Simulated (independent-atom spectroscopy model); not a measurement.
Simulated: specular X-ray reflectivity by Parratt recursion with Névot-Croce roughness and Henke factors; no beam divergence or background; θ is the grazing angle of incidence, not 2θ. Photon energy 6930.3 eV (λ = 1.7890 Å).

**Question.** A film of BN lies on SiC (density 3.21 g/cm³, roughness 0.4 nm). What thickness, density and surface roughness give this curve?

(θ (°), log₁₀ R): (0.080, 0.00), (0.110, 0.00), (0.140, 0.00), (0.170, 0.00), (0.200, 0.00), (0.230, -0.02), (0.260, -0.05), (0.290, -0.08), (0.320, -0.96), (0.350, -0.96), (0.380, -1.43), (0.410, -3.25), (0.440, -1.91), (0.470, -1.76), (0.500, -2.17), (0.530, -4.53), (0.560, -2.53), (0.590, -2.26), (0.620, -2.52), (0.650, -3.71), (0.680, -3.19), (0.710, -2.69), (0.740, -2.77), (0.770, -3.43), (0.800, -4.16), (0.830, -3.13), (0.860, -3.01), (0.890, -3.37), (0.920, -5.04), (0.950, -3.68), (0.980, -3.29), (1.010, -3.41), (1.040, -4.15), (1.070, -4.52), (1.100, -3.65), (1.130, -3.55), (1.160, -3.91), (1.190, -5.48), (1.220, -4.16), (1.250, -3.78), (1.280, -3.88), (1.310, -4.58), (1.340, -4.99), (1.370, -4.11), (1.400, -3.98), (1.430, -4.31), (1.460, -5.63), (1.490, -4.61), (1.520, -4.19), (1.550, -4.26), (1.580, -4.87), (1.610, -5.49), (1.640, -4.52), (1.670, -4.35), (1.700, -4.62), (1.730, -5.70), (1.760, -5.06), (1.790, -4.57), (1.820, -4.59), (1.850, -5.10)

**Answer.** The curve was made with thickness 37.2 nm, density 1.8 g/cm³ and roughness 0.28 nm. In a fit the fringe spacing fixes the thickness, the fringe contrast the density (the film is lighter than the substrate, whose critical angle can dominate), and the decay at high angle the roughness. Three successive clear minima on this grid, from 1.46° to 1.73°, give λ/(2Δsin θ) ≈ 38 nm without a refraction correction.
